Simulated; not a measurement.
Hf2Te and its competing phases

Theory: DFT PBE, scalar-relativistic, plane waves, PAW. Settings: cutoff 420 eV, Γ-centred meshes spaced at most about 0.3 Å⁻¹, and about 0.25 Å⁻¹ or finer for metals (2π included), Gaussian smearing. No spin polarisation.

Energies over the elements count from the elements' standard structures at the same level, with no fitted energy shifts.

Temperature and zero-point effects are left out. Spin–orbit coupling, which can matter for Hf and Te, is left out. The reference form of Te is held partly by dispersion forces, which this level lacks.

The competitors are the elements and 7 reference phases of this chemical system (from databases or known types: Hf2Te, Hf2Te3, Hf3Te2, Hf5Te4, HfTe2, HfTe3, HfTe5), relaxed at the same level; other known phases may be missing.

The candidate was reached from: Li2Pt type (P6/mmm).

```xyz
3
Lattice="5.1545 0.0000 0.0000 -2.5773 4.4640 0.0000 0.0000 0.0000 3.0741" Properties=species:S:1:pos:R:3 pbc="T T T"
Hf    0.0000    2.9760    1.5370
Hf    2.5773    1.4880    1.5370
Te    0.0000    0.0000    0.0000
```

Problem. Is it stable, and against what?

Solution. Not stable. Its formation energy is 0.422 eV/atom. The lowest competing mixture at this composition is this:

```json
{"phase": "Hf", "space group": "-", "source": "element", "share of atoms": "0.1667", "ΔE_f (eV/atom)": "-0.0012"}
{"phase": "Hf3Te2", "space group": "I4/mmm (No. 139)", "source": "Materials Project", "share of atoms": "0.8333", "ΔE_f (eV/atom)": "-0.601"}
```

The lowest database cell of Hf (-0.0012) lies slightly below the reference, hence the non-zero entry.

The mixture lies at -0.501 eV/atom, and the candidate lies 0.92 eV/atom above it. The candidate matches no cell in the subsets of the Crystallography Open Database and the Materials Project at hand. A phase this far over the hull is unlikely to be made.
